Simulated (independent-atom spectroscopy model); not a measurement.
X-ray reflectivity of Ga₂O₃ / PbS / Si / SrTiO₃

Simulated: specular X-ray reflectivity by Parratt recursion with Névot-Croce roughness and Henke factors; no beam divergence or background; θ is the grazing angle of incidence, not 2θ. Photon energy 8047.8 eV; layers from the top.

```tsv
layer	density (g/cm³)	thickness (nm)	roughness of its top (nm)
Ga₂O₃	5.05	6.97	0.97
PbS	6.89	5.24	0.45
Si	2.18	4.76	0.92
SrTiO₃	5.12	substrate	0.57
```

(θ (°), log₁₀ R): (0.100, -0.01), (0.150, -0.01), (0.200, -0.02), (0.250, -0.04), (0.300, -0.26), (0.350, -0.42), (0.400, -0.72), (0.450, -1.44), (0.500, -2.18), (0.550, -1.76), (0.600, -1.75), (0.650, -2.05), (0.700, -2.70), (0.750, -3.77), (0.800, -3.21), (0.850, -3.12), (0.900, -3.43), (0.950, -4.15), (1.000, -4.28), (1.050, -4.02), (1.100, -4.25), (1.150, -5.14), (1.200, -4.48), (1.250, -3.98), (1.300, -3.85), (1.350, -3.95), (1.400, -4.27), (1.450, -4.83), (1.500, -5.51), (1.550, -5.36), (1.600, -5.29), (1.650, -5.45), (1.700, -5.53), (1.750, -5.42), (1.800, -5.38), (1.850, -5.53), (1.900, -5.95), (1.950, -7.07), (2.000, -6.82), (2.050, -6.14)

The reflectivity stays below one half from 0.35° on. Away from its ends the grid shows 7 minima deeper than 0.02 in log₁₀ R, and log₁₀ R is -6.1 at 2.05°.
